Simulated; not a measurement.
Ce:
```xyz
1
Lattice="0.0000 2.2597 2.2597 2.2597 0.0000 2.2597 2.2597 2.2597 0.0000" Properties=species:S:1:pos:R:3 pbc="T T T"
Ce     0.0000     0.0000     0.0000
```

Relaxed with LDA. Special points in fractions of this cell's reciprocal vectors: Γ (0.000, 0.000, 0.000); X (0.500, 0.000, 0.500); U (0.625, 0.250, 0.625); K (0.375, 0.375, 0.750); L (0.500, 0.500, 0.500); W (0.500, 0.250, 0.750).

**Question.** List the band energies nearest the Fermi level at these points for DFT-LDA with PAW potentials.

**Answer.** In eV from the Fermi level; about four levels below and three above (degenerate sets whole), none deeper than 8.9 eV; points with the same levels are listed once.

| k | below | above |
|---|---|---|
| Γ | -2.49 -0.39 | 0.38 0.38 0.38 |
| X | -3.49 -2.83 | 0.51 0.69 0.69 |
| U | -2.63 -0.53 | 0.47 0.68 0.68 |
| L | -2.33 -0.29 | 0.46 0.46 0.91 |
| W | -1.40 -0.05 -0.05 | 0.14 0.79 0.79 |

Space group Fm-3m (fcc (Cu type)). The LDA relaxation kept the symmetry of its start. The workflow began spin-polarised and lost its moments. The volume lies over 15 % below that of the usual cell of this phase: another minimum, or an error of the functional. The 4f shell is in the valence. No Hubbard U is applied. Scalar-relativistic: spin–orbit coupling is off unless named, which matters more the heavier the elements.

Potentials: the earlier of the program's two PAW sets. The files were generated under PBE; for other functionals the program regenerates the frozen cores, and for LDA and PBEsol the local potential too.
